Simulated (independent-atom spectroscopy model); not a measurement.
**Tb₂Ni₇: neutron scattering length density**

Material: Tb₂Ni₇, density 9.586 g/cm³ (from a DFT-relaxed cell). Calculated from tabulated bound coherent scattering lengths (real part) and cross sections, with absorption scaled as 1/v; nuclear scattering only.

Wavelength 2.36 Å.

| Property | Result |
| --- | --- |
| Scattering length density | 6.87 × 10⁻⁶ Å⁻² |
| Critical q | 0.0186 Å⁻¹ |
| Absorption coefficient | 0.813 cm⁻¹ |
| Incoherent coefficient | 0.288 cm⁻¹ |
| N × coherent cross section (no crystal structure) | 0.846 cm⁻¹ |
| 1/e length, absorption and incoherent | 9.08 mm |
| X-ray scattering length density at Cu Kα (rₑNΣf₁, Henke) | 64.0 × 10⁻⁶ Å⁻² |
